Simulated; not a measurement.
MoP (WC type, space group P-6m2)

```cif
data_MoP
_chemical_formula_sum 'Mo1 P1'
_space_group_name_H-M_alt 'P-6m2'
_space_group_IT_number 187
_space_group_name_Hall 'P -6 2'
_cell_length_a 3.23497
_cell_length_b 3.23497
_cell_length_c 3.18157
_cell_angle_alpha 90.000
_cell_angle_beta 90.000
_cell_angle_gamma 120.000
loop_
_atom_site_label
_atom_site_type_symbol
_atom_site_symmetry_multiplicity
_atom_site_Wyckoff_symbol
_atom_site_fract_x
_atom_site_fract_y
_atom_site_fract_z
_atom_site_occupancy
Mo1 Mo 1 a 0.00000 0.00000 0.00000 1
P1 P 1 f 0.66667 0.33333 0.50000 1
```

The relaxed cell is deformed in two ways at once: its volume V is scaled, and at that volume it is stretched along z (the c axis of the conventional cell) so that c/a changes. Fractional atomic positions are held.

Method: r2SCAN (plane waves to 500 eV, PAW, scalar-relativistic). k mesh 17×17×15 (Γ-centred), Fermi-Dirac smearing 0.05 eV. Energies are smeared free energies. With partly filled bands, the response to shear is sensitive to the k mesh, so small differences along c/a are uncertain. MoP is run without spin polarisation. MoP was relaxed with its symmetry unable to fall. ΔE is measured from the relaxed starting cell.

Task: Give the computed ΔE (eV/atom) at all points of the grid V/V₀ = 0.960, 0.973, 0.987, 1.000, 1.013, 1.027, 1.040 by (c/a)/(c/a)₀ = 0.960, 0.973, 0.987, 1.000, 1.013, 1.027, 1.040.

Result: ΔE (eV/atom), with V/V₀ across and (c/a)/(c/a)₀ down:

| (c/a)/(c/a)₀ \ V/V₀ | 0.960 | 0.973 | 0.987 | 1.000 | 1.013 | 1.027 | 1.040 |
|---|---|---|---|---|---|---|---|
| 0.960 | 0.040 | 0.027 | 0.019 | 0.015 | 0.015 | 0.018 | 0.025 |
| 0.973 | 0.029 | 0.017 | 0.010 | 0.007 | 0.007 | 0.011 | 0.018 |
| 0.987 | 0.022 | 0.011 | 0.004 | 0.002 | 0.003 | 0.007 | 0.015 |
| 1.000 | 0.018 | 0.008 | 0.002 | 0.000 | 0.002 | 0.007 | 0.016 |
| 1.013 | 0.018 | 0.008 | 0.003 | 0.002 | 0.004 | 0.010 | 0.019 |
| 1.027 | 0.021 | 0.012 | 0.007 | 0.006 | 0.009 | 0.016 | 0.025 |
| 1.040 | 0.027 | 0.018 | 0.014 | 0.014 | 0.017 | 0.024 | 0.034 |

(Under strain, the slope of the energy per volume gives the stress and its curvature an elastic modulus.)
